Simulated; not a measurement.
A Si vacancy next to N started on a Si site in diamond Si, 63 atoms, charge +1

Level of theory: DFT, PBEsol, PAW, plane waves.

Command:

```sh
dft run in.yaml --threads 4 --pin off --max-ram 61750MiB --runs-dir r --events-out ev --progress --plain --backend cuda --devices 0, --max-vram 37GiB
```

The input less its lattice and atoms:

```yaml
crystal:
  symmetry: { detect: false }
kpoints:
  mp_grid: { grid: [1, 1, 1], shift: [0.25, 0.25, 0.25] }
hamiltonian:
  xc: pbesol
total_charge: 1
scf:
  occupations: { method: fermi_dirac, width: 0.01 }
relax:
  f_tol: 0.03
  max_steps: 80
  escape_saddle: false
  adjacent_minimum: "off"
output:
  forces: true
  eigenvalues: true
  populations: true
  charged_corrections: { epsilon: 11.7 }
```

Start:

```xyz
63
Lattice="10.8656 0.0000 0.0000 0.0000 10.8656 0.0000 0.0000 0.0000 10.8656" Properties=species:S:1:pos:R:3 pbc="T T T"
Si    0.0602    0.0050   10.8453
Si    0.0225   10.8316    5.4387
Si    0.0361    5.4462    0.0041
Si   10.8299    5.4360    5.4251
Si    5.4139    0.0164   10.8434
Si    5.4481   10.8518    5.4215
Si    5.4602    5.4295    0.0096
Si    1.3291    1.3386    1.3623
Si    1.3261    1.3602    6.7996
Si    1.3431    6.7803    1.3709
Si    1.3522    6.8163    6.8102
Si    6.7241    1.3434    1.3596
Si    6.7669    1.3805    6.8097
Si    6.7812    6.7729    1.3441
Si    2.7093    2.6744   10.8521
Si    2.7112    2.7537    5.4389
Si    2.7066    8.1684   10.8448
Si    2.7034    8.1296    5.4350
Si    8.1553    2.7328    0.0215
Si    8.1286    2.7384    5.4246
Si    8.1399    8.1303    0.0089
Si    8.1468    8.1590    5.4587
Si    4.0399    4.0695    1.3935
Si    4.0810    4.0773    6.8093
Si    4.0881    9.5015    1.3547
Si    4.0534    9.4645    6.8241
Si    9.5117    4.0898    1.3726
Si    9.4940    4.0631    6.8079
Si    9.4908    9.5438    1.3825
Si    9.4965    9.4884    6.7878
Si    2.7298    0.0012    2.6979
Si    2.7104    0.0328    8.1476
Si    2.7160    5.4306    2.7315
Si    2.7007    5.4510    8.1599
Si    8.1458   10.8544    2.7265
Si    8.1191   10.8290    8.1676
Si    8.1495    5.4374    2.7181
Si    8.1486    5.4370    8.1283
Si    4.0739    1.3356    4.0766
Si    4.0637    1.4024    9.5258
Si    4.0620    6.7811    4.0725
Si    4.0964    6.7893    9.4954
Si    9.5253    1.3373    4.0352
Si    9.4924    1.3442    9.4914
Si    9.5213    6.8157    4.0777
Si    9.5197    6.7488    9.5400
Si    0.0020    2.7068    2.7439
Si    0.0108    2.7289    8.1122
Si    0.0140    8.1459    2.7159
Si    0.0440    8.1456    8.1810
Si    5.4340    2.7020    2.7147
Si    5.4236    2.7253    8.1458
Si    5.4149    8.1571    2.7369
Si    5.4450    8.1143    8.1721
Si    1.3677    4.0757    4.1317
Si    1.3424    4.0682    9.5067
Si    1.3467    9.4933    4.1363
Si    1.3500    9.5376    9.5118
Si    6.8026    4.0789    4.0911
Si    6.8046    4.0467    9.4941
Si    6.8031    9.5065    4.0568
Si    6.7878    9.5311    9.5183
N     6.8307    6.7747    6.7878
```

Steps:

```tsv
step	energy less the first (eV)	largest force component (eV/Å)
start	0.000	1.837
1	-2.152	1.509
2	-3.323	0.492
3	-3.512	0.203
4	-3.546	0.064
5	-3.550	0.010
```

A structure on the way, about -3.51 eV from the start:

```xyz
63
Lattice="10.8656 0.0000 0.0000 0.0000 10.8656 0.0000 0.0000 0.0000 10.8656" Properties=species:S:1:pos:R:3 pbc="T T T"
Si   10.8624    0.0001    0.0026
Si   10.8296   10.8281    5.4456
Si   10.8342    5.4367   10.8423
Si   10.8535    5.4281    5.4340
Si    5.4354   10.8327   10.8347
Si    5.4233   10.8513    5.4323
Si    5.4246    5.4196   10.8655
Si    1.3492    1.3514    1.3616
Si    1.3380    1.3438    6.8067
Si    1.3438    6.8081    1.3459
Si    1.3398    6.7920    6.8019
Si    6.8004    1.3422    1.3450
Si    6.7859    1.3432    6.7963
Si    6.7884    6.7902    1.3509
Si    2.7046    2.7065   10.8568
Si    2.7014    2.6994    5.4085
Si    2.7716    8.1329   10.8213
Si    2.7513    8.1102    5.4655
Si    8.1355    2.7653   10.8263
Si    8.1117    2.7478    5.4602
Si    8.1619    8.1608    0.0153
Si    7.9715    7.9682    5.7619
Si    4.0617    4.0639    1.3410
Si    4.0501    4.0561    6.7457
Si    4.0691    9.4868    1.3681
Si    4.1915    9.4060    6.8007
Si    9.4879    4.0673    1.3722
Si    9.4055    4.1905    6.7955
Si    9.5090    9.5110    1.3809
Si    9.4707    9.4694    6.8274
Si    2.7075   10.8480    2.7156
Si    2.7669   10.8219    8.1339
Si    2.6959    5.4014    2.7057
Si    2.7492    5.4568    8.1237
Si    8.1279   10.8174    2.7687
Si    8.1583    0.0076    8.1674
Si    8.1151    5.4585    2.7580
Si    7.9710    5.7535    7.9766
Si    4.0656    1.3310    4.0744
Si    4.0670    1.3649    9.4897
Si    4.0508    6.7358    4.0589
Si    4.1951    6.7884    9.4177
Si    9.4839    1.3562    4.0740
Si    9.5077    1.3767    9.5128
Si    9.4120    6.7958    4.1945
Si    9.4721    6.8142    9.4812
Si   10.8504    2.7091    2.7216
Si   10.8127    2.7675    8.1352
Si   10.8191    8.1369    2.7707
Si    0.0071    8.1648    8.1765
Si    5.3973    2.6977    2.7064
Si    5.4564    2.7563    8.1208
Si    5.4553    8.1136    2.7593
Si    5.7582    7.9654    7.9755
Si    1.3335    4.0692    4.0780
Si    1.3586    4.0651    9.4917
Si    1.3643    9.4845    4.0772
Si    1.3825    9.5147    9.5162
Si    6.7399    4.0497    4.0536
Si    6.7964    4.1904    9.4196
Si    6.7940    9.4088    4.1980
Si    6.8164    9.4691    9.4780
N     7.0908    7.0904    7.0978
```

End:

```
Si N
1.0
    10.86558    0.00000    0.00000
     0.00000   10.86558    0.00000
     0.00000    0.00000   10.86558
Si N
62 1
Direct
  0.99992 0.99989 0.00057
  0.99753 0.99758 0.50047
  0.99759 0.49982 0.99827
  0.99918 0.49921 0.49991
  0.49976 0.99760 0.99821
  0.49926 0.99911 0.49993
  0.49925 0.49928 0.99981
  0.12427 0.12428 0.12484
  0.12309 0.12316 0.62677
  0.12316 0.62603 0.12392
  0.12378 0.62506 0.62563
  0.62600 0.12317 0.12386
  0.62497 0.12387 0.62562
  0.62498 0.62505 0.12448
  0.24809 0.24813 0.99680
  0.24651 0.24652 0.49550
  0.25554 0.74703 0.99593
  0.25468 0.74499 0.50258
  0.74701 0.25553 0.99589
  0.74494 0.25468 0.50256
  0.75212 0.75215 0.00324
  0.73626 0.73622 0.53238
  0.37282 0.37288 0.12122
  0.37181 0.37195 0.61669
  0.37511 0.87145 0.12621
  0.38697 0.86501 0.62580
  0.87143 0.37509 0.12618
  0.86498 0.38699 0.62574
  0.87610 0.87610 0.12955
  0.87400 0.87409 0.62943
  0.24805 0.99618 0.24867
  0.25553 0.99526 0.74778
  0.24659 0.49481 0.24734
  0.25462 0.50194 0.74553
  0.74706 0.99525 0.25622
  0.75207 0.00259 0.75275
  0.74492 0.50194 0.25529
  0.73627 0.53178 0.73697
  0.37280 0.12048 0.37353
  0.37512 0.12561 0.87209
  0.37190 0.61611 0.37266
  0.38693 0.62504 0.86563
  0.87147 0.12558 0.37574
  0.87605 0.12883 0.87676
  0.86501 0.62500 0.38765
  0.87409 0.62881 0.87479
  0.99616 0.24805 0.24865
  0.99522 0.25560 0.74780
  0.99526 0.74710 0.25630
  0.00249 0.75216 0.75278
  0.49476 0.24657 0.24727
  0.50187 0.25477 0.74549
  0.50187 0.74491 0.25537
  0.53173 0.73627 0.73696
  0.12050 0.37275 0.37346
  0.12556 0.37517 0.87214
  0.12558 0.87153 0.37581
  0.12886 0.87605 0.87677
  0.61623 0.37182 0.37243
  0.62503 0.38698 0.86565
  0.62506 0.86495 0.38765
  0.62878 0.87409 0.87476
  0.65435 0.65437 0.65503
```

Self-consistency was reached.

Time: 38 s of wall time on one NVIDIA H100 with 4 processor threads, on a host shared with other runs; peak host memory 1.3 GiB.

Q: How much energy did the relaxation gain, and which atom moved most?

A: 3.55 eV in 5 steps, from a start with small random displacements; atom 63 (N) moved 0.55 Å, the median atom 0.07 Å (drift of the whole cell removed).
